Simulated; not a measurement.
## HgPt$_{3}$: course of a relaxation

All numbers below come from an electronic-structure code, DFT PBEsol, scalar-relativistic, plane waves, PAW. (420 eV cutoff, 10×10×10 k-mesh, Gaussian smearing of 0.10 eV, no spin polarisation)

What was changed in ZnPt3: Zn → Hg on all its sites, cell and atoms relaxed.

Spin–orbit coupling is left out, which can shift energies with elements as heavy as these.

Command:

```bash
dft run input.yaml --threads 1 --pin off --max-ram 2560MiB --backend cpu --events-out ev --progress --plain --runs-dir out
```

Input:

```yaml
crystal:
  lattice:
    - [4.0031318623, 0.0, 0.0]
    - [0.0, 4.0031318623, 0.0]
    - [0.0, 0.0, 4.0031318623]
  atoms:
    - { symbol: Hg, position: [0.0, 0.0, 0.0] }
    - { symbol: Pt, position: [0.0, 0.5, 0.5] }
    - { symbol: Pt, position: [0.5, 0.0, 0.5] }
    - { symbol: Pt, position: [0.5, 0.5, 0.0] }
basis:
  ecutwfc: 420
kpoints:
  mp_grid: { grid: [10, 10, 10] }
hamiltonian:
  xc: pbesol
scf:
  occupations: { method: gaussian, width: 0.1 }
output:
  forces: true
  stress: true
  eigenvalues: true
relax:
  adjacent_minimum: "off"
  f_tol: 0.01
  max_steps: 60
  cell: { stress_tol: 0.1 }
```

F is the free energy. Steps run on the plane waves of an earlier cell, but the last one, and at times one on the way, on a freshly chosen basis, so a repeated geometry can differ a little in energy.

Steps:

```csv
step,F − F(1) (eV),largest force component (eV/Å),V (Å³/atom),P (GPa)
1,0.0000,0.000,16.038,-0.35
2,0.0003,0.000,15.959,0.79
3,-0.0001,0.000,16.013,0.00
4,-0.0001,0.000,16.013,0.00
```

Relaxed structure:

```xyz
4
Lattice="4.0011 0.0000 0.0000 0.0000 4.0011 0.0000 0.0000 0.0000 4.0011" Properties=species:S:1:pos:R:3 pbc="T T T"
Hg    0.0000    0.0000    0.0000
Pt    0.0000    2.0006    2.0006
Pt    2.0006    0.0000    2.0006
Pt    2.0006    2.0006    0.0000
```

The structure is cubic, space group Pm-3m (No. 221). The conventional cell has a = 4.001 Å, b = 4.001 Å, c = 4.001 Å, α = 90.00°, β = 90.00°, γ = 90.00°. Hg (site symmetry m-3m) has 12 Pt at 2.83 Å as nearest neighbours. Pt (site symmetry 4/mmm) has 4 Hg at 2.83 Å and 8 Pt at 2.83 Å as nearest neighbours.

The run converged. The run took 37 s on 1 thread of Arm Neoverse V1 (shared host), peak memory 0.41 GiB.